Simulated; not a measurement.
SnS in space group Cmcm (No. 63; Sn on 4c, S on 4c), the unnamed program at the PBE level (PAW). The conduction-band minimum lies at Y, with 1 equivalent valley. Second derivatives d²E/dk² of the lowest band at one valley (eV·Å²), along Cartesian directions:

```csv
direction,d²E/dk²
[100],7.155
[010],81.52
[001],10.21
[110],44.37
[101],8.681
[011],45.91
```

Question: Find the principal effective masses, the density-of-states mass and the conductivity mass.

Answer: Off-diagonal terms follow from H_xy = H[110] − (H_xx + H_yy)/2, and m*/mₑ = 7.620 eV·Å² over each eigenvalue: 0.093, 0.75, 1.1. One valley's DOS mass (m₁m₂m₃)^(1/3) = 0.42, conductivity mass 3/(Σ 1/mᵢ) = 0.23 mₑ.

Question: What effective density of states Nc follows at 300 K for parabolic valleys?

Answer: Nc = 2.509e19 × 1 × (0.42)^(3/2) ≈ 6.8e18 cm⁻³.

The workflow started from a Materials Project entry (that database holds measured and hypothetical structures alike); the Crystallography Open Database files this formula in space group No. 63, but the cells were not matched. It is not the phase usual at ambient conditions (space group No. 62). The PBE relaxation kept the symmetry of its start; whether a distortion lowers the energy is not shown. A crystal of weakly bound layers computed without a dispersion correction: the cell and the soft elastic constants depend strongly on that. Spin–orbit coupling is left out wherever it is not named.

Potentials: the later of the program's two PAW sets.

Edges and masses are those of Kohn–Sham bands, whose gap is no quasiparticle gap.
